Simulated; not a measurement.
FGe:
```
FGe
1.0
    4.16883     0.00000     0.00000
   -2.08442     3.61031     0.00000
    0.00000     0.00000    34.00000
Ge F
2 2
Direct
  0.33333   0.66667   0.49119
  0.66667   0.33333   0.50881
  0.33333   0.66667   0.43989
  0.66667   0.33333   0.56011
```
Free-standing layer in the xy plane with vacuum along z and no interaction between images.

Relaxed with r²SCAN+D4. DFT-r²SCAN+D4 with PAW potentials gives a gap of 0.38 eV.

Problem. What gap does HSE06 give on the same cell (PAW)?

Solution. 0.89 eV, 0.51 eV more. The hybrid was solved on a coarser mesh and at special points; its gap is the smallest among all of these.

Cost on shared cores: the r²SCAN+D4 run (SCF on a 12×12×1 mesh, then bands and DOS) roughly 4 core-minutes, the HSE06 run (SCF on 6×6×1, then a few points) about 17 core-minutes (a rough figure); the tasks are unlike.

Space group P-3m1 (capped honeycomb (chair)-type). The layer was typed in or built on a layer type; whether it exists free-standing was not checked. The r²SCAN+D4 relaxation kept the symmetry of its start; whether a distortion lowers the energy is not shown. Scalar-relativistic: spin–orbit coupling is off unless named, which matters more the heavier the elements.

Potentials: the later of the program's two PAW sets.
